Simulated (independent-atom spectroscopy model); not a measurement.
**X-ray reflectivity of GaAs / GaN**

Calculated: specular X-ray reflectivity by Parratt recursion with Névot-Croce roughness and Henke factors; no beam divergence or background; θ is the grazing angle of incidence, not 2θ. Photon energy 10000 eV; layers from the top.

```
layer  density (g/cm³)  thickness (nm)  roughness of its top (nm)
 GaAs             4.77            5.66                       0.79
  GaN             6.15       substrate                        0.9
```

(θ (°), log₁₀ R): (0.100, -0.01), (0.150, -0.01), (0.200, -0.02), (0.250, -0.06), (0.300, -1.35), (0.350, -2.18), (0.400, -2.55), (0.450, -2.61), (0.500, -2.65), (0.550, -2.74), (0.600, -2.87), (0.650, -3.04), (0.700, -3.25), (0.750, -3.49), (0.800, -3.77), (0.850, -4.08), (0.900, -4.38), (0.950, -4.63), (1.000, -4.78), (1.050, -4.86), (1.100, -4.92), (1.150, -5.00), (1.200, -5.11), (1.250, -5.26), (1.300, -5.44), (1.350, -5.66), (1.400, -5.90), (1.450, -6.16), (1.500, -6.42), (1.550, -6.66), (1.600, -6.85), (1.650, -7.00), (1.700, -7.13), (1.750, -7.27), (1.800, -7.42), (1.850, -7.60), (1.900, -7.80), (1.950, -8.02), (2.000, -8.27), (2.050, -8.52), (2.100, -8.78)

The reflectivity stays below one half from 0.3° on. Away from its ends the grid shows no minima deeper than 0.02 in log₁₀ R, and log₁₀ R is -8.8 at 2.1°.
